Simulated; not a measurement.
Input:

Input:
```yaml
crystal:
  lattice:
    - [-2.6621555606, 2.6621555606, 2.6621555606]
    - [2.6621555606, -2.6621555606, 2.6621555606]
    - [2.6621555606, 2.6621555606, -2.6621555606]
  atoms:
    - { symbol: K, position: [0.0, 0.0, 0.0] }
kpoints:
  mp_grid: { grid: [11, 11, 11] }
  band_path:
    path:
      - [[0.0, 0.0, 0.0], [0.5, -0.5, 0.5], [0.0, 0.0, 0.5], [0.0, 0.0, 0.0], [0.25, 0.25, 0.25], [0.5, -0.5, 0.5]]  # Γ-H-N-Γ-P-H
      - [[0.25, 0.25, 0.25], [0.0, 0.0, 0.5]]  # P-N
    npoints: 18
hamiltonian:
  xc: r2scan
  dispersion: d4
  pseudopotentials: { paw: { folder: ./paw }, kind: paw }
scf:
  n_extra_bands: 8
  convergence: { dr2_threshold: 0.0000000001 }
  occupations: { method: gaussian, width: 0.1 }
checkpoint: { write: metal.run }
output:
  forces: true
  stress: true
  eigenvalues: true
  cutoff_correction: 700 eV
  dos:
    e_range: [-15.0, 12.0]
    de: 0.05
    nscf_kmesh: { grid: [17, 17, 17] }
    projected: { site_lists: { cell: [K] } }
```

Output (shortened):

```
Pseudopotential: K, paw, valence charge 9
Functional definition: r2SCAN
Crystal: 1 atoms, lattice volume = 75.468 Å³
Basis set: ecut = 500 eV, 1961 PW (Γ), exchange–correlation on 144×144×144 points (64 copies of the dense FFT grid, shifted against one another)
Bands: 13, of which v1, the nominal top of the filled ones, is band 5 counted from 1 (4 counted from 0)
Symmetry: 48 space group operations
Space group: Im-3m (ITA 229), of the structure as read, at distance tolerance 4.2e-5 Å
k-points: 56 of 1331
iter 1 solved again at ethr=3.04e-4 eV; its pass at ethr=3.10e-3 eV (dr2=2.73e-2 eV) is discarded
SCF iter   1: F=—  HF=-1542.498471 eV  |F-HF|=—  |Δ(HF+E_count)|=         —  Δρ=4.48e-3  dr2=2.62e-2  dr2_τ=5.81e-4  ethr=3.04e-4  ⟨swp⟩=1.2  Hψ=6135  notcnv=0
preconditioner: auto → Kerker (q_TF=auto, 1.914 Å⁻¹)
SCF iter   2: F=—  HF=-1542.501510 eV  |F-HF|=—  |Δ(HF+E_count)|=   3.04e-3  Δρ=2.55e-3  dr2=1.22e-2  dr2_τ=1.09e-4  ethr=2.91e-4  ⟨swp⟩=2.5  Hψ=1253  notcnv=0
SCF iter   3: F=—  HF=-1542.502550 eV  |F-HF|=—  |Δ(HF+E_count)|=   1.04e-3  Δρ=9.29e-4  dr2=1.37e-3  dr2_τ=4.75e-5  ethr=1.36e-4  ⟨swp⟩=2.6  Hψ=1413  notcnv=0
SCF iter   4: F=—  HF=-1542.503207 eV  |F-HF|=—  |Δ(HF+E_count)|=   6.58e-4  Δρ=1.14e-4  dr2=9.25e-6  dr2_τ=9.63e-7  ethr=1.52e-5  ⟨swp⟩=2.0  Hψ=1394  notcnv=0
SCF iter   5: F=—  HF=-1542.503212 eV  |F-HF|=—  |Δ(HF+E_count)|=   4.85e-6  Δρ=2.83e-5  dr2=4.47e-7  dr2_τ=8.84e-8  ethr=1.03e-7  ⟨swp⟩=2.1  Hψ=978  notcnv=0
SCF iter   6: F=—  HF=-1542.503213 eV  |F-HF|=—  |Δ(HF+E_count)|=   9.62e-7  Δρ=5.67e-6  dr2=3.61e-8  dr2_τ=1.72e-9  ethr=4.97e-9  ⟨swp⟩=2.6  Hψ=928  notcnv=0
SCF iter   7: F=—  HF=-1542.503213 eV  |F-HF|=—  |Δ(HF+E_count)|=   5.41e-8  Δρ=1.31e-6  dr2=1.44e-9  dr2_τ=1.48e-10  ethr=4.02e-10  ⟨swp⟩=2.0  Hψ=929  notcnv=0
SCF iter   8: F=-1542.503213 eV  HF=-1542.503213 eV  |F-HF|=1.33e-10  |Δ(HF+E_count)|=  2.40e-10  Δρ=1.90e-7  dr2=2.84e-11  dr2_τ=5.77e-12  ethr=1.11e-12  ⟨swp⟩=5.8  Hψ=2693  notcnv=0
SCF 1 converged in 8 iterations: F = -1542.503213 eV  dr2 = 2.84e-11
NSCF: frozen V_eff on 110 k-points
NSCF: frozen V_eff on 165 k-points
SCF converged after 8 iterations
Free energy (F): -1542.503213 eV
Harris-Foulkes:  -1542.503213 eV  (|F-HF|=1.33e-10)
Internal energy: -1542.500385 eV  (E = F + TS)
E sigma→0 (E₀):  -1542.501799 eV
Entropy (-TS):   -0.002828 eV (-2.828 meV/atom)
Estimated correction to a cutoff of 700 eV: -0.000589 eV
Fermi energy:    1.732360 eV
--- Per-component energies (eV) ---
  E_band       = -150.481976
  E_kinetic    = 252.790908
  E_local      = -760.315926  (includes V_loc(G=0)·N_el)
  E_nonlocal   = 12.903061
  E_hartree    = 271.557327
  E_xc         = -132.493835
  E_vxc        = -184.567867  (∫ρ·V_xc dr)
  E_paw        = -788.110649  (= ΣΔE_a)
  E_vpaw       = -25.627930  (= ΣTr[D̂ρ^β])
  E_aug_tail   = -0.000003  (compensation charges beyond the density's cutoff)
  E_vtau       = 11.221218  (kinetic-family band-sum trace: ∫τ·v_τ [+ j·A + Jᵃ·Aᵃ] dr)
  E_ewald      = -398.614703
  E_disp       = -0.020380  (pairwise vdW)
  E_core_change = -0.196185  (= ΣΔE_core)
  E_smearing   = -0.002828  (= −TS)
  E_closure    = 0.000000  (closes the sum)
  Σ components = -1542.503213   (vs F -1542.503213, Δ=0.00e0)
  [band-id]    e_kinetic+e_local+e_nonlocal+2·e_hartree+e_vxc+e_vpaw+e_augmentation_tail+e_vtau = -150.481884   (vs E_band -150.481976, Δ=9.17e-5)
--- Forces (eV/Å), atoms counted from 1 ---
  atom   1  K      0.00000000     0.00000000     0.00000000
  max |Σ_I F_I| component: 0.0 eV/Å
--- Stress (GPa, compression-positive) ---
        0.001022       0.000000       0.000000
        0.000000       0.001022       0.000000
        0.000000       0.000000       0.001022
  P = ⅓ Tr σ = 0.0010 GPa (0.010 kbar)
--- Band table (eV; the first three rows and the last of 56) ---
  k-point 0: bands = ["-31.8919", "-14.5645", "-14.5645", "-14.5645", "-0.5606", "6.4342", "6.4342", "6.4342", "7.3695", "7.3695", "10.0934", "10.0934", "10.0934"]
  k-point 1: bands = ["-31.8916", "-14.5697", "-14.5662", "-14.5645", "-0.4532", "6.2486", "6.2847", "6.5169", "7.1770", "7.3341", "10.2200", "10.3636", "10.4425"]
  k-point 2: bands = ["-31.8908", "-14.5836", "-14.5707", "-14.5645", "-0.1362", "5.5673", "5.9526", "6.7622", "7.1190", "7.2820", "10.1703", "10.2604", "11.0301"]
  k-point 55: bands = ["-31.8852", "-14.6104", "-14.6096", "-14.6096", "3.3546", "3.5497", "5.3983", "5.3983", "5.4321", "8.2340", "8.4464", "8.5739", "8.5739"]
```

Cost: about 21 core-seconds (a rough figure) on shared cores.

The r²SCAN+D4 relaxation kept the symmetry of its start. The pairwise dispersion correction was not fitted to metals.

Potentials: the earlier of the program's two PAW sets. The files were generated under PBE; for other functionals the program regenerates the frozen cores, and for LDA and PBEsol the local potential too.

The program is a plane-wave DFT code.
